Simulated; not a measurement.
GaInTe3:
```yaml
crystal:
  lattice:
    - [4.23122, 0.00000, 0.00000]
    - [-2.11561, 3.66434, 0.00000]
    - [0.00000, 0.00000, 40.00000]
  atoms:
    - { symbol: Te, position: [0.66667, 0.33333, 0.41186] }
    - { symbol: Ga, position: [0.00000, 0.00000, 0.44139] }
    - { symbol: Te, position: [0.00000, 0.00000, 0.50493] }
    - { symbol: In, position: [0.33333, 0.66667, 0.55062] }
    - { symbol: Te, position: [0.66667, 0.33333, 0.58814] }
```
The layer is periodic in x and y and isolated along z.

Relaxed with r²SCAN+D4. 

Task: HSE06 on this cell (PAW) gives a gap of 0.82 eV. What does r²SCAN+D4 give?

Result: 0.52 eV.

Cost on shared cores: the r²SCAN+D4 run (SCF on a 12×12×1 mesh, then bands and DOS) very roughly 10 core-minutes, the HSE06 run (SCF on 6×6×1, then a few points) about 50 core-minutes (a rough figure); the tasks are unlike.

Space group P3m1 (polar In2Se3 (zinc-blende-like, planes Te-Ga-Te-In-Te)-type). The layer was typed in or built on a layer type; whether it exists free-standing was not checked. Symmetry was held in the r²SCAN+D4 relaxation; whether a distortion lowers the energy is not shown. Spin–orbit coupling is left out wherever it is not named.

Potentials: the later of the program's two PAW sets.

The program is a plane-wave DFT code.
